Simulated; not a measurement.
Si:
```cif
data_Si4
_chemical_formula_sum 'Si4'
_space_group_name_H-M_alt 'P 1'
_space_group_IT_number 1
_cell_length_a 3.81653
_cell_length_b 3.81653
_cell_length_c 6.31205
_cell_angle_alpha 90.000
_cell_angle_beta 90.000
_cell_angle_gamma 120.000
loop_
_space_group_symop_operation_xyz
  'x, y, z'
loop_
_atom_site_label
_atom_site_type_symbol
_atom_site_fract_x
_atom_site_fract_y
_atom_site_fract_z
_atom_site_occupancy
Si1 Si 0.33333 0.66667 0.06306 1
Si2 Si 0.66667 0.33333 0.93694 1
Si3 Si 0.66667 0.33333 0.56306 1
Si4 Si 0.33333 0.66667 0.43694 1
```

This is the PBE+D3(BJ)-relaxed structure.

Question: All from PBE+D3(BJ) (plane waves, PAW), unless another level is named. Give the band gap.

Answer: 0.39 eV (indirect).

Question: Predict the smallest direct gap on the standard path.

Answer: 1.06 eV.

Question: And the valence-band maximum?

Answer: at Γ.

Question: What about the conduction-band minimum?

Answer: at M (3 equivalent valleys).

Space group P6_3/mmc. The first step of the workflow began from a Materials Project structure, measured or hypothetical; the Crystallography Open Database copy checked does not list it. It is not the phase usual at ambient conditions (space group No. 227). Symmetry was held in the PBE+D3(BJ) relaxation; its stability against distortions is not shown here.

Potentials: the later of the program's two PAW sets.
